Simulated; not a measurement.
Method: DFT PBE, scalar-relativistic, plane waves, PAW.

Cutoff 420 eV; k points 10×10×8 on the computed 4-atom cell (Γ-centred); Gaussian smearing, width 0.10 eV; no spin polarisation.

Structure with the computed forces (eV/Å) in the last three columns:

```xyz
4
Lattice="4.5600 0.0000 0.0000 0.0000 4.5600 0.0000 0.0000 0.0000 6.3860" Properties=species:S:1:pos:R:3:forces:R:3 pbc="T T T" pressure_GPa=-3.34
Ga    2.2800    0.0000    4.9885    0.0000    0.0000    0.1030
Ga    0.0000    2.2800    1.3976    0.0000    0.0000   -0.1030
Te    0.0000    0.0000    3.1930    0.0000    0.0000    0.0000
As    2.2800    2.2800    0.0000    0.0000    0.0000    0.0000
```

Stress tensor (GPa, compression positive):

```
-3.42  0.00  0.00
 0.00 -3.42  0.00
 0.00  0.00 -3.17
```

Time and hardware: the PBE single point behind this (4 atoms in its input) took 56 s of wall time on one thread (processor not recorded). The program was a development build.
